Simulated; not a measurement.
Input file for the program:

Input:
```yaml
crystal:
  lattice:
    - [1.4964862198, 0.8639967218, 7.3278364372]
    - [-1.4964862198, 0.8639967218, 7.3278364372]
    - [0.0, -1.7279934436, 7.3278364372]
  atoms:
    - { symbol: Li, position: [0.7777595537, 0.7777595537, 0.7777595537] }
    - { symbol: Li, position: [0.2222404463, 0.2222404463, 0.2222404463] }
    - { symbol: Li, position: [0.0, 0.0, 0.0] }
kpoints:
  mp_grid: { grid: [16, 16, 16] }
  band_path:
    path:
      - [[0.0, 0.0, 0.0], [0.5, 0.5, 0.5], [0.8240654321, 0.1759345679, 0.5]]  # Γ-T-H_2
      - [[0.5, -0.1759345679, 0.1759345679], [0.5, 0.0, 0.0], [0.0, 0.0, 0.0], [0.3379672839, -0.3379672839, 0.0]]  # H_0-L-Γ-S_0
      - [[0.6620327161, 0.0, 0.3379672839], [0.5, 0.0, 0.5], [0.0, 0.0, 0.0]]  # S_2-F-Γ
    npoints: 16
basis: { xc_grid: 2 }
hamiltonian:
  xc: lda
  pseudopotentials: { kind: paw }
scf:
  n_extra_bands: 8
  convergence: { dr2_threshold: 0.0000000001 }
  occupations: { method: gaussian, width: 0.1 }
checkpoint: { write: metal.run }
output:
  forces: true
  stress: true
  eigenvalues: true
  cutoff_correction: 700 eV
  dos:
    e_range: [-15.0, 12.0]
    de: 0.05
    nscf_kmesh: { grid: [24, 24, 24] }
    projected: { site_lists: { cell: [Li] } }
```

Output (shortened):

```
basis.fft_grid_basis auto: the FFT boxes are laid along the combinations [[1, 0, -1], [0, 1, -1], [0, 0, 1]] of the cell's own vectors, 2.993, 2.993 and 7.529 …
Pseudopotential: Li, paw, valence charge 3
Functional definition: SPW92
Crystal: 3 atoms, lattice volume = 56.848 Å³
Basis set: ecut = 420 eV, 1099 PW (Γ), FFT grids on a1−a3, a2−a3, a3, exchange–correlation on 48×48×108 points (8 copies of the dense FFT grid, shifted against one another)
Bands: 13, of which v1, the nominal top of the filled ones, is band 5 counted from 1 (4 counted from 0)
Symmetry: 12 space group operations
Space group: R-3m (ITA 166), of the structure as read, at distance tolerance 3.8e-5 Å
k-points: 417 of 4096
SCF iter   1: F=—  HF=-604.945670 eV  |F-HF|=—  |Δ(HF+E_count)|=         —  Δρ=4.61e-3  dr2=3.26e-3  ethr=1.77e-3  ⟨swp⟩=3.7  Hψ=26391  notcnv=0  defer=13
preconditioner: auto → none
SCF iter   2: F=—  HF=-604.934472 eV  |F-HF|=—  |Δ(HF+E_count)|=   1.12e-2  Δρ=2.06e-3  dr2=6.82e-4  ethr=3.63e-5  ⟨swp⟩=2.4  Hψ=10612  notcnv=0  defer=184
SCF iter   3: F=—  HF=-604.932485 eV  |F-HF|=—  |Δ(HF+E_count)|=   1.99e-3  Δρ=1.49e-4  dr2=6.46e-6  ethr=7.57e-6  ⟨swp⟩=2.0  Hψ=6204  notcnv=0  defer=184
SCF iter   4: F=—  HF=-604.932496 eV  |F-HF|=—  |Δ(HF+E_count)|=   1.09e-5  Δρ=5.99e-5  dr2=2.43e-5  ethr=7.18e-8  ⟨swp⟩=1.8  Hψ=4963  notcnv=0  defer=184
SCF iter   5: F=—  HF=-604.932493 eV  |F-HF|=—  |Δ(HF+E_count)|=   3.08e-6  Δρ=1.35e-5  dr2=1.12e-6  ethr=7.18e-8  ⟨swp⟩=1.0  Hψ=4291  notcnv=0  defer=184
SCF iter   6: F=—  HF=-604.932493 eV  |F-HF|=—  |Δ(HF+E_count)|=   2.50e-7  Δρ=1.65e-6  dr2=1.47e-8  ethr=1.25e-8  ⟨swp⟩=1.0  Hψ=4276  notcnv=0  defer=184
SCF iter   7: F=-604.932493 eV  HF=-604.932493 eV  |F-HF|=2.50e-11  |Δ(HF+E_count)|=   2.07e-9  Δρ=1.62e-7  dr2=3.92e-11  ethr=1.11e-12  ⟨swp⟩=5.9  Hψ=21874  notcnv=0
SCF 1 converged in 7 iterations: F = -604.932493 eV  dr2 = 3.92e-11
NSCF: frozen V_eff on 115 k-points
NSCF: frozen V_eff on 1313 k-points
SCF converged after 7 iterations
Free energy (F): -604.932493 eV
Harris-Foulkes:  -604.932493 eV  (|F-HF|=2.50e-11)
Internal energy: -604.925834 eV  (E = F + TS)
E sigma→0 (E₀):  -604.929163 eV
Entropy (-TS):   -0.006659 eV (-2.220 meV/atom)
Estimated correction to a cutoff of 700 eV: -0.000707 eV
Fermi energy:    1.113353 eV
--- Per-component energies (eV) ---
  E_band       = -266.913699
  E_kinetic    = 64.188666
  E_local      = -389.092818  (includes V_loc(G=0)·N_el)
  E_nonlocal   = -99.179109
  E_hartree    = 115.013184
  E_xc         = -29.839944
  E_vxc        = -38.885358  (∫ρ·V_xc dr)
  E_paw        = -55.419828  (= ΣΔE_a)
  E_vpaw       = -33.971403  (= ΣTr[D̂ρ^β])
  E_aug_tail   = 0.000010  (compensation charges beyond the density's cutoff)
  E_ewald      = -210.595995
  E_smearing   = -0.006659  (= −TS)
  E_closure    =  0.000000  (closes the sum)
  Σ components = -604.932493   (vs F -604.932493, Δ=0.00e0)
  [band-id]    e_kinetic+e_local+e_nonlocal+2·e_hartree+e_vxc+e_vpaw+e_augmentation_tail = -266.913644   (vs E_band -266.913699, Δ=5.52e-5)
--- Forces (eV/Å), atoms counted from 1 ---
  atom   1  Li     0.00000000     0.00000000     0.00018274
  atom   2  Li     0.00000000     0.00000000    -0.00018274
  atom   3  Li     0.00000000     0.00000000     0.00000000
  max |Σ_I F_I| component: 0.0 eV/Å
--- Stress (GPa, compression-positive) ---
        0.001848       0.000000       0.000000
        0.000000       0.001848       0.000000
        0.000000       0.000000       0.000937
  P = ⅓ Tr σ = 0.0015 GPa (0.015 kbar)
--- Band table (eV; the first three rows and the last of 417) ---
  k-point 0: bands = ["-44.3748", "-44.3554", "-44.3547", "-2.4662", "-0.4970", "-0.4962", "7.0933", "7.0974", "14.3333", "14.3333", "14.4625", "14.4625", "15.5966"]
  k-point 1: bands = ["-44.3739", "-44.3551", "-44.3539", "-2.4030", "-0.5069", "-0.3488", "6.9473", "7.3100", "13.5272", "13.7868", "14.1730", "14.2124", "15.5545"]
  k-point 2: bands = ["-44.3713", "-44.3540", "-44.3521", "-2.2132", "-0.3828", "-0.0620", "6.8510", "7.5905", "12.0375", "12.9708", "12.9950", "13.4826", "15.1063"]
  k-point 416: bands = ["-44.3686", "-44.3679", "-44.3485", "-1.9674", "-1.9668", "1.0653", "4.3018", "12.0504", "12.0571", "14.0047", "14.0047", "15.0887", "15.0887"]
```

Cost: roughly 60 core-seconds on shared cores.

The workflow started from a Materials Project entry (that database holds measured and hypothetical structures alike); the Crystallography Open Database files this formula in space group No. 166, but the cells were not matched. It is not the phase usual at ambient conditions (space group No. 229). Symmetry was held in the LDA relaxation; its stability against distortions is not shown here.

Potentials: the later of the program's two PAW sets.

The program is a plane-wave DFT code.
